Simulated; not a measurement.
From formation energies to a reaction energy: ZnInO

The calculation used DFT PBE, scalar-relativistic, plane waves, PAW. Settings: cutoff 420 eV, Γ-centred meshes spaced at most about 0.3 Å⁻¹, and about 0.25 Å⁻¹ or finer for metals (2π included), Gaussian smearing. No spin polarisation.

Energies over the elements count from the elements' standard structures at the same level (O₂ as a molecule), with no fitted energy shifts.

These are static total energies at zero pressure. Weakly bound directions are ill-defined at this level, which has no dispersion term (ZnInO P4/nmm).

A trial structure of ZnInO (reached from: ErTiSi type (P4/nmm); relaxed: space group P4/nmm (No. 129), a = 3.967 Å, c = 7.502 Å) has a formation energy of -0.593 eV/atom. At its composition the lowest mixture among the elements and 11 reference phases computed alike (others may be missing) consists of these:

```
       phase   source  ΔE_f (eV/atom)
  In (solid)  element          -0.002
ZnO (P6_3mc)      COD          -1.424
```

The lowest database cell of In (-0.002) lies slightly below the reference, hence the non-zero entry.

Q: Write the balanced decomposition and find its energy per atom, per formula unit and per mole of formula units.

A: Balancing Zn, In and O gives ZnInO → In + ZnO. The left side holds 3 atoms, and the products take 1/3 (In) and 2/3 (ZnO) of them. The mixture therefore lies at 1/3 × (-0.002) + 2/3 × (-1.424) = -0.950 eV/atom. The reaction energy is -0.950 − (-0.593) = -0.357 eV/atom. Times 3 atoms that is -1.071 eV per ZnInO, and times 96.485 it is -103 kJ per mole of ZnInO. Decomposition is downhill, so the trial structure is unstable against this mixture.
